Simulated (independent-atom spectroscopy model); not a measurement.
# X-ray reflectivity of PbS / IrO₂ / Hf / GaAs

Calculated: specular X-ray reflectivity by Parratt recursion with Névot-Croce roughness and Henke factors; no beam divergence or background; θ is the grazing angle of incidence, not 2θ. Photon energy 6930.3 eV; layers from the top.

| layer | density (g/cm³) | thickness (nm) | roughness of its top (nm) |
| --- | --- | --- | --- |
| PbS | 6.95 | 1.65 | 0.19 |
| IrO₂ | 10 | 53.9 | 0.21 |
| Hf | 13.28 | 3.14 | 0.91 |
| GaAs | 5.32 | substrate | 0.77 |

```
θ (°)  log₁₀ R
 0.07    -0.01
 0.09    -0.02
 0.11    -0.02
 0.13    -0.03
 0.15    -0.03
 0.17    -0.04
 0.19    -0.04
 0.21    -0.05
 0.23    -0.05
 0.25    -0.06
 0.27    -0.07
 0.29    -0.08
 0.31    -0.08
 0.33    -0.09
 0.35    -0.11
 0.37    -0.12
 0.39    -0.14
 0.41    -0.16
 0.43    -0.19
 0.45    -0.25
 0.47    -0.36
 0.49    -0.54
 0.51    -0.74
 0.53    -0.90
 0.55    -1.06
 0.57    -1.12
 0.59    -1.38
 0.61    -1.31
 0.63    -1.47
 0.65    -1.74
 0.67    -1.54
 0.69    -1.69
 0.71    -2.09
 0.73    -1.82
 0.75    -1.80
 0.77    -2.28
 0.79    -2.23
 0.81    -1.95
 0.83    -2.18
 0.85    -2.76
```

The reflectivity stays below one half from 0.47° on. Away from its ends the grid shows 4 minima deeper than 0.02 in log₁₀ R, and log₁₀ R is -2.8 at 0.85°.
